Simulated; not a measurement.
RaF₂: changes ranked by their effect on the gap on the k mesh

```yaml
crystal:
  lattice:
    - [0.00000, 3.18400, 3.18400]
    - [3.18400, 0.00000, 3.18400]
    - [3.18400, 3.18400, 0.00000]
  atoms:
    - { symbol: Ra, position: [0.00000, 0.00000, 0.00000] }
    - { symbol: F, position: [0.25000, 0.25000, 0.25000] }
    - { symbol: F, position: [0.75000, 0.75000, 0.75000] }
```

Atom numbers follow the list: Ra1, F2, F3.

The cell is COD entry 1010655, as deposited and not checked against the literature; nothing was relaxed. It is an old determination, and later ones may differ.

Theory: DFT, PBE, all-electron LAPW, scalar-relativistic.

Settings: a Γ-centred 8×8×8 k mesh, Fermi–Dirac smearing of 0.03 eV, basis error target 0.5 meV/atom, no spin polarisation.

Spin–orbit coupling is off unless a change turns it on.

Spin–orbit coupling changes the gaps of such heavy atoms strongly.

In this reference run the gap on the k mesh is 6.07 eV. Each change below is made alone, on the same k mesh, with fractional coordinates held unless an atom is moved; x, y and z are the Cartesian axes.

(1) One change shifts the gap on the k mesh by -0.07 eV. Which?
A. no relativity
B. x and y strained by +1 %, z held
C. atom 1 (Ra) moved by (0.0000, 0.0000, 0.0500) Å
D. spin-orbit coupling on

Answers

(1) B. The others give: no relativity, +0.70 eV; atom 1 (Ra) moved by (0.0000, 0.0000, 0.0500) Å, 0.00 eV; spin-orbit coupling on, -0.20 eV.

Run times: 5 timed runs behind this (inputs of 3 atoms) took 6 to 49 s of wall time each (median 30 s), on one thread of AMD EPYC 9R45 (Zen 5) or Arm Neoverse V1 (where recorded). Launch command of the longest: `dft run input.yaml --threads 1 --pin off --max-ram 4096MiB --backend cpu --events-out ev --progress --plain --runs-dir out`. Some hosts were shared, so the times are rough. The program was a development build.
